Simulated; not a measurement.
BaTiO3:
```yaml
crystal:
  lattice:
    - [2.81764, 1.62676, 2.30864]
    - [-2.81764, 1.62676, 2.30864]
    - [0.00000, -3.25353, 2.30864]
  atoms:
    - { symbol: Ba, position: [0.00045, 0.00045, 0.00045] }
    - { symbol: Ti, position: [0.51149, 0.51149, 0.51149] }
    - { symbol: O, position: [0.48847, 0.98221, 0.48847] }
    - { symbol: O, position: [0.48847, 0.48847, 0.98221] }
    - { symbol: O, position: [0.98221, 0.48847, 0.48847] }
```

Relaxed with PBEsol.

Task: Give the optical modes at the zone centre with their infrared activity from DFPT, PBEsol (plane waves, PAW).

Result: Transverse frequencies, without the LO–TO term; a row sums one degenerate level.

```csv
ω (cm⁻¹),degeneracy,IR ((D/Å)²/amu),activity,symmetry
163,2,31.48,IR,E
168,1,5.53,IR,A1
207,2,104.11,IR,E
261,1,43.92,IR,A1
275,1,0.00,IR-inactive,A2
292,2,0.0007,IR (allowed but very weak),E
473,2,14.84,IR,E
517,1,9.26,IR,A1
```

Task: How high does the top mode go among those that the LO–TO term moves?

Result: 692 cm⁻¹ for q along x, 692 cm⁻¹ for q along y, 682 cm⁻¹ for q along z.

Space group R3m. This is a known low-temperature phase of the composition, computed here at zero pressure and temperature. The cell was relaxed with PBEsol under the symmetry of its start; its stability against distortions is not shown here. No spin polarisation was allowed. Spin–orbit coupling is left out wherever it is not named.

Potentials: the earlier of the program's two PAW sets. The files were generated under PBE; for other functionals the program regenerates the frozen cores, and for LDA and PBEsol the local potential too.
